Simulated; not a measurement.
KCr$_{3}$O$_{8}$, first-principles data

KCr3O8:
```
KCr3O8
1.0
    4.27672     2.71961     0.00000
   -4.27672     2.71961     0.00000
   -0.67925     0.00000     7.62117
K Cr O
1 3 8
Direct
  0.00000   0.00000   0.00000
  0.00000   0.00000   0.50000
  0.37346   0.62654   0.70416
  0.62654   0.37346   0.29584
  0.22423   0.77577   0.55444
  0.77577   0.22423   0.44556
  0.68273   0.31727   0.10248
  0.31727   0.68273   0.89752
  0.77024   0.73330   0.31938
  0.22976   0.26670   0.68062
  0.73330   0.77024   0.68062
  0.26670   0.22976   0.31938
```
The run is spin-polarised; directions of the spins, atom by atom: 0 ↓ 0 0 0 0 0 0 0 0 0 0.

Space group C2/m (No. 12); conventional cell a = 8.553 Å, b = 5.439 Å, c = 7.651 Å, α = γ = 90.00°, β = 95.09°.

Method: the unnamed program at the r²SCAN level (PAW). Structure relaxed to zero pressure with the same functional. Other levels are named where they apply.

### Cell and energy

- Volume per atom = 14.77 Å³
- Density = 3.03 g/cm³
- Formation energy from the elements (no fitted shifts) = -196 kJ/mol-atom

### Electronic structure

* **Band gap**: 1.20 eV (indirect)
* **Valence-band maximum**: at L2 (k = 0.000, 0.500, 0.500 in fractions of the reciprocal vectors)
* **Conduction-band minimum**: at Γ
* **Smallest direct gap on the standard path**: 1.39 eV
* **Electron effective mass**: 0.76, 1.2, 4.3 mₑ (principal values)
* **Hole effective mass**: 1.1, 13, 24 mₑ (principal values)

### Magnetism

- Magnetic order: ferromagnetic
- Net moment: 0.25 μB per atom

### Mechanics

Bulk modulus (Birch–Murnaghan fit): 27.4 GPa
Pressure derivative B′: 4.8

### Charges

- Bader charges = K +0.91, Cr +1.99 to +2.20, O -0.97 to -0.80 e

The workflow started from a Materials Project entry (that database holds measured and hypothetical structures alike); the Crystallography Open Database files this formula in space group No. 12, but the cells were not matched. Its standing as an ambient phase is unchecked. Symmetry was held in the r²SCAN relaxation; its stability against distortions is not shown here. Spin order of the final state: ferromagnetic, which follows from the cell, as it holds only one Cr atom with a large moment. Antiferromagnetic orders need a larger cell and were not tried, so this is not a proven ground state. Other orbital occupations within this spin state were not tried. No Hubbard U is applied. The references are the lowest solids computed at this level, not always the standard phases (solids in place of the gases).

Potentials: the later of the program's two PAW sets.
